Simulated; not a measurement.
Ag:
```yaml
crystal:
  lattice:
    - [2.81411, 0.00000, 0.00000]
    - [-1.40706, 2.43709, 0.00000]
    - [0.00000, 0.00000, 2.73538]
  atoms:
    - { symbol: Ag, position: [0.00000, 0.00000, 0.00000] }
```

Relaxed with r²SCAN. Special points in fractions of this cell's reciprocal vectors: Γ (0.000, 0.000, 0.000); M (0.500, 0.000, 0.000); K (0.333, 0.333, 0.000); A (0.000, 0.000, 0.500); L (0.500, 0.000, 0.500); H (0.333, 0.333, 0.500).

Q: List the band energies nearest the Fermi level at these points for r²SCAN in a plane-wave PAW code.

A: In eV from the Fermi level; about four levels below and at most one above (degenerate sets below whole), none deeper than 8.9 eV; … stands for higher levels left out; points with the same levels are listed once.

```csv
k,below,above
Γ,-4.91 -4.91 -3.19 -3.19,…
M,-4.30 -3.43 -2.91 0.00,…
K,-4.98 -4.98 -3.96 -3.96,…
A,-4.71 -4.71 -4.09 -4.09 -0.93,…
L,-6.03 -4.50 -2.84 -2.50,4.49 …
H,-5.62 -5.62 -4.49 -4.49 -2.68,7.24 …
```

Space group P6/mmm (simple hexagonal). The start of the workflow was typed in or built on a structure type; neither database checked (COD, Materials Project) lists it. It is not the phase usual at ambient conditions (space group No. 225). The cell was relaxed with r²SCAN under the symmetry of its start. At this level the phase is mechanically unstable. No spin polarisation was allowed. Spin–orbit coupling is left out wherever it is not named.

Potentials: the later of the program's two PAW sets.
